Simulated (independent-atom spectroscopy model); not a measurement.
Calculated thin-foil intensities (RBEB ionisation, xraylib yields and rates) for an ideal detector. Only a fixed set of main lines is modelled (Kα, Kβ; from Sc Lℓ, Lη, Lα, Lβ1-4,6,15, Lγ1-3; from Gd Mα and Mβ, which are rough), and Siegbahn partners within 80 eV are merged at their weighted mean. Lines under 0.5 % are left out. Conditions: 200 keV beam, spectrum up to 20 keV.

Question: Every element of the compound shows at least one peak. Which elements are present, and in what ratio?

```
energy (keV)  relative intensity
       1.037                 3.1
       1.068                 1.2
       1.188                62.9
       1.219                26.6
       1.291                 3.5
       1.979               100.0
       2.052                38.7
       4.633                 1.2
       5.228                29.8
       5.722                13.1
       5.723                 2.0
       5.829                 2.9
       6.090                 4.9
       6.604                 2.2
       6.894                 1.2
       8.041                 3.0
       9.167                62.7
       9.650                0.63
       9.876                52.9
      10.510                 4.0
      10.525                0.74
      10.708                23.5
      10.868                 4.8
      10.919                11.4
      10.980                 7.6
      12.513                 4.5
      12.841                 1.0
      12.924                 1.3
```

In this model the signal per atom, relative to the largest, is 0.629 for the peak at 1.188, 1.00 for the peak at 1.979, 0.597 for the peak at 5.228.

Answer: NdGe₂Ir₂. Assignments: 1.037 Ge Lℓ, 1.068 Ge Lη, 1.188 Ge Lα1,2, 1.219 Ge Lβ1, 1.291 Ge Lβ3,4, 1.979 Ir Mα1,2, 2.052 Ir Mβ, 4.633 Nd Lℓ, 5.228 Nd Lα1,2, 5.722 Nd Lβ1, 5.723 Nd Lβ4, 5.829 Nd Lβ3, 6.090 Nd Lβ2,15, 6.604 Nd Lγ1, 6.894 Nd Lγ2,3, 8.041 Ir Lℓ, 9.167 Ir Lα1,2, 9.650 Ir Lη, 9.876 Ge Kα1,2, 10.510 Ir Lβ4, 10.525 Ir Lβ6, 10.708 Ir Lβ1, 10.868 Ir Lβ3, 10.919 Ir Lβ2,15, 10.980 Ge Kβ1,3, 12.513 Ir Lγ1, 12.841 Ir Lγ2, 12.924 Ir Lγ3. Intensity over signal per atom gives Ge 62.9/0.629 ≈ 100, Ir 100.0/1.00 ≈ 100, Nd 29.8/0.597 ≈ 50, in the ratio 2 : 2 : 1.
